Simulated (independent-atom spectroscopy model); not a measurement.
Simulated: angle-resolved photoelectron peak ratio of a uniform film on a substrate, with effective attenuation lengths from TPP-2M inelastic mean free paths (nominal band gaps) corrected for elastic scattering by the single-scattering albedo, Dirac-Hartree-Slater cross sections, magic-angle geometry in the dipole approximation. Angles are from the surface normal. Film CaF₂ (2.81 g/cm³) on MgO (3.58 g/cm³), photon energy 9251.7 eV, peaks Ca 1s (film) and Mg 1s (substrate).

Attenuation lengths: 11.3 nm for the film peak in the film, 16.3 nm for the substrate peak in the film and 12.8 nm in the substrate.

Q: The model is R = R∞·[1 − exp(−d/(L_f cos θ))]/exp(−d/(L_s cos θ)), with L_f and L_s the lengths of the film and substrate peaks in the film, and R∞ = 2.548 the ratio of the two bulk signals. How thick is the film?

| emission angle (°) | film/substrate ratio |
| --- | --- |
| 0 | 2.63 |
| 10 | 2.68 |
| 20 | 2.84 |
| 30 | 3.15 |
| 40 | 3.69 |
| 45 | 4.10 |
| 50 | 4.68 |
| 55 | 5.50 |

A: d = 9.6 nm. At normal emission 1 − exp(−d/L_f) = 0.574 and exp(−d/L_s) = 0.555, which gives R ≈ 2.63.
